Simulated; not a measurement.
Relaxed CdI2 (CdI2 type):

```xyz
3
Lattice="4.2465 0.0000 0.0000 -2.1233 3.6776 0.0000 0.0000 0.0000 6.8962" Properties=species:S:1:pos:R:3 pbc="T T T"
Cd     0.0000     0.0000     0.0000
I      0.0000     2.4517     1.7198
I      2.1233     1.2259     5.1764
```

In this cell atom 2 (I, nearest neighbour Cd at 2.995 Å; its periodic images, 4.2 Å or more away, move with it) is moved by u·(1.000, 0.000, 0.000) + v·(0.000, 1.000, 0.000); the rest is frozen.

Level of theory: r2SCAN+rVV10 (plane waves to 500 eV, PAW, scalar-relativistic). k mesh 7×7×4 (Γ-centred), Fermi-Dirac smearing 0.05 eV. Energies are smeared free energies. Points where atoms come too close for the PAW data are left out (x in tables, blank in figures). Fu and Fv are the components of the force on the atom. CdI2 was relaxed with its symmetry unable to fall. Spin-orbit coupling is left out, though I is heavy. The zero of ΔE is the undisplaced structure. Axes are in Å.

ΔE (meV/cell), with u across and v down:

| v \ u | -0.990 | -0.660 | -0.330 | 0.000 | 0.330 | 0.660 | 0.990 |
|---|---|---|---|---|---|---|---|
| -0.990 | 862 | 1142 | 1456 | 1594 | 1456 | 1142 | 862 |
| -0.660 | 485 | 448 | 482 | 507 | 482 | 448 | 485 |
| -0.330 | 484 | 236 | 121 | 92 | 121 | 236 | 484 |
| 0.000 | 880 | 341 | 75 | 0 | 75 | 341 | 880 |
| 0.330 | 1690 | 682 | 194 | 57 | 194 | 682 | 1690 |
| 0.660 | 2751 | 1156 | 401 | 194 | 401 | 1156 | 2751 |
| 0.990 | x | 1577 | 624 | 366 | 624 | 1577 | x |

Fu (eV/Å), with u across and v down:

```tsv
v \ u	-0.990	-0.660	-0.330	0.000	0.330	0.660	0.990
-0.990	-0.62	-1.00	-0.78	0.00	0.78	1.00	0.62
-0.660	0.28	-0.03	-0.13	0.00	0.13	0.03	-0.28
-0.330	0.98	0.53	0.19	0.00	-0.19	-0.53	-0.98
0.000	2.09	1.18	0.48	0.00	-0.48	-1.18	-2.09
0.330	3.97	2.18	0.87	0.00	-0.87	-2.18	-3.97
0.660	6.35	3.41	1.33	0.00	-1.33	-3.41	-6.35
0.990	x	4.35	1.66	0.00	-1.66	-4.35	x
```

What the scan shows:

```
Item                                                                                                          Result
-----------------------------------------------------------------------------  -------------------------------------
Principal force constants in the plane (five-point differences of the forces)                   1.3 eV/Å², isotropic
Centre of the map                                                                                          a minimum
Lowest place on the grid                                                       u = 0.000 Å, v = 0.000 Å (0 meV/cell)
```

The 49 points together took roughly 60 core-minutes.

(For displaced atoms, the force is minus the slope of the energy, and its curvature is a force constant, which sets phonon frequencies.)
